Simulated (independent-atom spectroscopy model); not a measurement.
# Electron backscattering and penetration of Cs₃ScCl₆

Material: Cs₃ScCl₆, density 3.165 g/cm³ (from a cell in the Crystallography Open Database). Monte Carlo simulation with 6000 electron tracks, free-atom Dirac elastic cross sections and the Joy-Luo stopping power; no straggling, secondaries or channelling.

Beam tilt 45° from the normal.

| beam (keV) | backscatter coefficient | mean exit energy / beam energy | depth holding 99 % of tracks (nm) | median deposition depth (nm) | radius holding 90 % of exits (nm) |
| --- | --- | --- | --- | --- | --- |
| 2 | 0.41 | 0.72 | 78 | 20 | 44 |
| 7 | 0.44 | 0.74 | 510 | 140 | 300 |
| 20 | 0.45 | 0.76 | 2800 | 780 | 1600 |

Run: 1.1 s of CPU time on 1 thread of Intel(R) Xeon(R) Processor @ 2.60GHz (shared host), peak memory 0.87 GiB.
